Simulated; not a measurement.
Structure relaxation, CoAs

The start is a generated cell, CoAs built in the AFLOW prototype AB_oP2_25_b_a (as in CdTe). Cell shape, volume and atoms are optimised at zero target pressure with PBEsol (plane waves to 420 eV, PAW, scalar-relativistic). The first steps use a coarse 9×5×9 k-mesh.

Initial structure:
```
CoAs
1.0
    2.45285     0.00000     0.00000
    0.00000     4.58938     0.00000
    0.00000     0.00000     2.64164
Co As
1 1
Cartesian
  0.00000   2.29469   0.66041
  0.00000   0.00000   0.00000
```
Spin-polarised start, with parallel moments on Co.

Question: Which atoms feel the largest initial force, and how large is it?

Answer: About 0.1 eV/Å, on Co1, As2 (atoms numbered as listed).

Question: By how much does the energy per atom fall from start to end?

Answer: 0.31 eV/atom.

Question: How do the shortest distances between atoms change?

Answer: The closest pairs of elements (up to four, under 3.6 Å), start → end: As–Co 2.39 → 2.33 Å; Co–Co 2.45 → 2.73 Å; As–As 2.45 → 2.73 Å.

Question: What magnetic moments remain?

Answer: Net 0.30 μB/atom, ferromagnetic.

Question: What does it relax into? Give the structure.

Answer: 
```cif
data_AsCo
_chemical_formula_sum 'Co1 As1'
_space_group_name_H-M_alt 'Pmmm'
_space_group_IT_number 47
_space_group_name_Hall '-P 2 2'
_cell_length_a 2.72852
_cell_length_b 2.75127
_cell_length_c 3.75421
_cell_angle_alpha 90.000
_cell_angle_beta 90.000
_cell_angle_gamma 90.000
loop_
_atom_site_label
_atom_site_type_symbol
_atom_site_symmetry_multiplicity
_atom_site_Wyckoff_symbol
_atom_site_fract_x
_atom_site_fract_y
_atom_site_fract_z
_atom_site_occupancy
Co1 Co 1 g 0.00000 0.50000 0.50000 1
As1 As 1 a 0.00000 0.00000 0.00000 1
```

Final values are on a 17×17×12 k-mesh of the relaxed cell. Spin state reached: ferromagnetic (net 0.30 μB/atom), from parallel starting moments; other spin orders were not run from this start.

The run could not lose the symmetry of its start: the end is stationary, and may be a saddle point rather than a minimum.

The relaxed structure here is a generated cell of CoAs: the first start was made by placing the elements on the sites of a structure type, and the end was not matched to a known phase here, so it may be hypothetical.
